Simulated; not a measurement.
Each is relaxed and computed with r²SCAN (plane waves, PAW). Which is the only metal?
(A) Cs2NaFeF6, Fm-3m (Cs on 8c, Na on 4b, Fe on 4a, F on 24e)
(B) Fe3Si, Fm-3m (Fe on 8c, Fe on 4b, Si on 4a)
(C) Rb3ScCl6, Fm-3m (Rb on 8c, Rb on 4b, Sc on 4a, Cl on 24e)
(D) Cs3FeF6, Fm-3m (Cs on 8c, Cs on 4b, Fe on 4a, F on 24e)

B, Fe3Si, Fm-3m (Fe on 8c, Fe on 4b, Si on 4a). Fe3Si: metal; Cs2NaFeF6: gap 2.86 eV (direct); Cs3FeF6: gap 2.72 eV (indirect); Rb3ScCl6: gap 4.59 eV. Spin orders computed, not proven ground states: Fe3Si, Fm-3m (Fe on 8c, Fe on 4b, Si on 4a) ferromagnetic; Cs2NaFeF6, Fm-3m (Cs on 8c, Na on 4b, Fe on 4a, F on 24e) ferromagnetic; Cs3FeF6, Fm-3m (Cs on 8c, Cs on 4b, Fe on 4a, F on 24e) ferromagnetic. Standing as an ambient phase not checked: Fe3Si, Fm-3m (Fe on 8c, Fe on 4b, Si on 4a); Cs2NaFeF6, Fm-3m (Cs on 8c, Na on 4b, Fe on 4a, F on 24e); Cs3FeF6, Fm-3m (Cs on 8c, Cs on 4b, Fe on 4a, F on 24e); Rb3ScCl6, Fm-3m (Rb on 8c, Rb on 4b, Sc on 4a, Cl on 24e). All cells were relaxed under the symmetry of their starts (and spin orders); stability against distortions was not tested throughout. Rows with no word on spin ran without spin polarisation. No Hubbard U is applied. Spin–orbit coupling is left out wherever it is not named.

Potentials: the later of the program's two PAW sets.
